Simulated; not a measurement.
WC:
```xyz
2
Lattice="0.0000 2.1612 2.1612 2.1612 0.0000 2.1612 2.1612 2.1612 0.0000" Properties=species:S:1:pos:R:3 pbc="T T T"
W      0.0000     0.0000     0.0000
C      2.1612     2.1612     2.1612
```

Relaxed with LDA.

### Question
Decompose the optical modes at the zone centre into irreducible representations, and say which are infrared and Raman allowed.

### Answer
Point group m-3m: Γ_opt = T1u. Infrared: T1u. Raman: none.

### Question
Assign frequencies (DFPT, DFT-LDA with PAW potentials).

### Answer
T1u 425 cm⁻¹.

Space group Fm-3m (rock salt). The workflow started from a Materials Project entry (that database holds measured and hypothetical structures alike); the Crystallography Open Database copy checked does not list it. It is not the phase usual at ambient conditions (space group No. 187). The LDA relaxation kept the symmetry of its start; of distortions, only those at the zone centre were tested. No spin polarisation was allowed. Its formation energy is positive at this level, so the cell may be metastable or incomplete. As this level gives no gap, phonon frequencies hold no LO–TO term and depend on the k-mesh and smearing (Fermi–Dirac, 0.1 eV here). Scalar-relativistic: spin–orbit coupling is off unless named, which matters more the heavier the elements.

Potentials: the later of the program's two PAW sets.
